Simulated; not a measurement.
**RaCu₃ in the BiF3-type structure**

Computed with an electronic-structure code (plane waves, PAW, 600 eV cutoff): PBE, scalar-relativistic, no spin polarisation, 8×8×8 k-mesh, Gaussian smearing of 0.05 eV; PAW files: the program's generated set soft_2.

```cif
data_structure
_symmetry_space_group_name_H-M 'Fm-3m'
_symmetry_Int_Tables_number 225
_cell_length_a 7.2270
_cell_length_b 7.2270
_cell_length_c 7.2270
_cell_angle_alpha 90.000
_cell_angle_beta 90.000
_cell_angle_gamma 90.000
_cell_volume 377.46
loop_
_atom_site_label
_atom_site_type_symbol
_atom_site_symmetry_multiplicity
_atom_site_Wyckoff_symbol
_atom_site_fract_x
_atom_site_fract_y
_atom_site_fract_z
_atom_site_occupancy
Ra1 Ra 4 a 0.00000 0.00000 0.00000 1
Cu1 Cu 4 b 0.50000 0.00000 0.00000 1
Cu2 Cu 8 c 0.25000 0.75000 0.75000 1
```

This is a trial structure made by placing the elements on a prototype's sites, so it needn't be the stable form.

The cell above was scaled in volume, its shape and atoms being fixed by the lattice's symmetry. Energies are counted from the cell above.

The cell is relaxed to zero pressure at this level.

| V (Å³/atom) | ΔE (meV/atom) | P from the stress (GPa) |
| --- | --- | --- |
| 22.294 | 8.63 | 2.25 |
| 22.648 | 4.43 | 1.56 |
| 23.120 | 1.06 | 0.74 |
| 23.592 | 0.00 | 0.00 |
| 24.063 | 0.97 | -0.65 |
| 24.535 | 3.75 | -1.23 |
| 25.243 | 10.90 | -2.00 |
| 25.951 | 21.17 | -2.64 |

Task: Do the energies and the pressures agree? Compare −ΔE/ΔV between neighbouring points (1 meV/Å³ = 0.1602 GPa) with the mean of their pressures.

Result: 
| interval (Å³/atom) | −ΔE/ΔV (GPa) | mean P (GPa) |
| --- | --- | --- |
| 22.29 to 22.65 | 1.9 | 1.9 |
| 22.65 to 23.12 | 1.1 | 1.1 |
| 23.12 to 23.59 | 0.4 | 0.4 |
| 23.59 to 24.06 | -0.3 | -0.3 |
| 24.06 to 24.54 | -0.9 | -0.9 |
| 24.54 to 25.24 | -1.6 | -1.6 |
| 25.24 to 25.95 | -2.3 | -2.3 |
They differ by 0.01 GPa at most.

Task: What do the two routes give for V0, B0 and B0′?

Result: A third-order Birch–Murnaghan fit of the energies: V0 = 23.59 Å³/atom, B0 = 35 GPa, B0′ = 4.7. A polynomial of P in ln V, with B = −dP/d ln V at P = 0: V0 = 23.59 Å³/atom, B0 = 35 GPa, B0′ = 4.8.

B0·V0 = 34.6 GPa × 23.59 Å³ = 5.09 eV/atom sets the scale: near the minimum ΔE ≈ ½ B0 V0 x², with x = V/V0 − 1, and a pressure of 0.3 GPa squeezes the volume by about 1 %. At the ends of the curve: x = −5.5 % predicts 7.7 meV/atom and the run gives 8.6; x = +10.0 % predicts 25.4 meV/atom and the run gives 21.2. The curve is steeper than the parabola on the compressed side and flatter on the expanded side: the bulk modulus rises with pressure.

Scalar-relativistic only: spin–orbit splittings of the heavy atoms' levels are missing. The run is a metal.

Run times: 8 of the runs behind this (PBE single point; inputs of 4 atoms) took 17 to 62 s of wall time each (median 19 s), on 2 threads (processor not recorded). The program was a development build.
